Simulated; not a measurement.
## E(q) of CrAuS2 (R3m)

The geometry is a structure as deposited in COD, held fixed and not relaxed.

Functional, mesh and filling: PBE, 8×8×8 k mesh, Fermi–Dirac smearing of 0.1 eV. PAW means the program on its default frozen-core files. Site moments are integrated in spheres about the atoms.

Input of the first run:

```yaml
crystal:
  lattice:
    - [1.74115, 1.0052534212, 7.1543333333]
    - [-1.74115, 1.0052534212, 7.1543333333]
    - [0.0, -2.0105068424, 7.1543333333]
  atoms:
    - { symbol: Cr, position: [0.3332666667, 0.3332666667, 0.3332666667], spin: 2.6, spin_axis: [1.0, 0.0, 0.0] }
    - { symbol: S, position: [0.9403, 0.9403, 0.9403] }
    - { symbol: S, position: [0.7253, 0.7253, 0.7253] }
    - { symbol: Au, position: [0.8327, 0.8327, 0.8327] }
magnetization:
  noncollinear: true
  spin_spiral: { q: [0.0, 0.0, 0.0] }
kpoints:
  mp_grid: { grid: [8, 8, 8] }
scf:
  occupations: { method: fermi_dirac, width: 0.1 }
  lower_state_search: "off"
hamiltonian:
  xc: pbe
  pseudopotentials: { kind: paw }
output:
  eigenvalues: false
```

Command: `dft run input.yaml --threads 2 --pin off --max-ram 6144MiB --backend cpu --events-out ev --progress --plain --runs-dir out`

The input for «spiral at 1 of the way from Γ to L» by PAW differs from it in these lines, output keys apart:

```diff
-  spin_spiral: { q: [0.0, 0.0, 0.0] }
+  spin_spiral: { q: [0.0, 0.0, -0.5] }
```

Flat spirals without spin–orbit coupling: moments start in the xy plane and turn about z by q·R from cell to cell, and their directions inside a cell are free. q runs from Γ to L = (0.000, 0.000, -0.500) in reciprocal cell vectors. Energies count from each method's run at q = 0. Each q is a vector of the k mesh, and the mesh is shifted by q/2 where needed, so that both spin components are sampled on the same points as at q = 0. In the program a GGA is taken by the program's default for non-collinear spins.

| fraction of Γ–L | q (1/Å) | ΔF PAW (meV/cell) | largest moment, PAW (μB) |
| --- | --- | --- | --- |
| 0.000 | 0.000 | 0.0 | 2.60 |
| 0.250 | 0.263 | -9.6 | 2.58 |
| 0.500 | 0.526 | -20.2 | 2.54 |
| 0.750 | 0.789 | -19.1 | 2.52 |
| 1.000 | 1.052 | -15.8 | 2.50 |

The lowest point lies at 0.500 of the way, 20.2 meV/cell under q = 0, so a modulated state wins along this line.

**Question.** A further pair of PAW runs: cone of 60 degrees at 0.75 of the way from Γ to L (directions held, energy taken at the target), against the same at q = 0. What is the energy difference?

**Answer.** -14.9 meV/cell, with a largest moment of 2.54 μB.

The runs typed with the search for lower states off end where their start leads. Spin–orbit coupling is left out although heavy atoms are present.

Timing: 7 timed runs behind this (inputs of 4 atoms) needed 68 s to 8.6 min of wall time each (median 2.4 min), on 2 threads of Arm Neoverse V1. The hosts were shared with other jobs. The program was a development build.
